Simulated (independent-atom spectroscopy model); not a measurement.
Photoelectron survey of LaGe₂Ir₂

Material: LaGe₂Ir₂, density 11.86 g/cm³ (from a DFT-relaxed cell). Simulated survey. Each area is atoms × Dirac-Hartree-Slater cross section × dipole angular factor (unpolarised light) × TPP-2M mean free path, with flat transmission and tabulated elemental binding energies, so there are no chemical shifts. The TPP-2M gap parameter is set to 0, which shortens the paths if the solid is an insulator. At this photon energy non-dipole terms are ignored and TPP-2M is extrapolated. Listed are full shells bound by more than 14 eV, with kinetic energy above 150 eV and area above 1 % of the strongest (a doublet is listed only if both partners pass the cuts on binding and kinetic energy, and then whole if its stronger partner passes 1 %); Auger lines and the 2s levels of N, O and F are left out, and shallow levels are bands in real solids.

Conditions: photon energy 2984.3 eV, 90° between source and analyser.

| binding energy (eV) | assignment | relative intensity |
| --- | --- | --- |
| 48.0 | Ir 5p3/2 | 5.0 |
| 60.8 | Ir 4f7/2 | 10.7 |
| 63.0 | Ir 5p1/2 | 2.5 |
| 63.8 | Ir 4f5/2 | 8.5 |
| 95.2 | Ir 5s | 2.4 |
| 102.5 | La 4d5/2 | 4.5 |
| 105.3 | La 4d3/2 | 3.2 |
| 120.8 | Ge 3p3/2 | 6.4 |
| 124.9 | Ge 3p1/2 | 3.4 |
| 180.1 | Ge 3s | 5.5 |
| 196.0 | La 4p3/2 | 6.0 |
| 205.8 | La 4p1/2 | 3.1 |
| 274.7 | La 4s | 2.9 |
| 296.3 | Ir 4d5/2 | 36.2 |
| 311.9 | Ir 4d3/2 | 26.1 |
| 495.8 | Ir 4p3/2 | 26.4 |
| 577.8 | Ir 4p1/2 | 12.1 |
| 691.1 | Ir 4s | 9.7 |
| 836.0 | La 3d5/2 | 21.8 |
| 853.0 | La 3d3/2 | 15.4 |
| 1128.0 | La 3p3/2 | 20.6 |
| 1209.0 | La 3p1/2 | 10.2 |
| 1217.0 | Ge 2p3/2 | 38.6 |
| 1248.1 | Ge 2p1/2 | 20.1 |
| 1362.0 | La 3s | 7.6 |
| 1414.6 | Ge 2s | 21.4 |
| 2040.0 | Ir 3d5/2 | 100.0 |
| 2116.0 | Ir 3d3/2 | 65.8 |
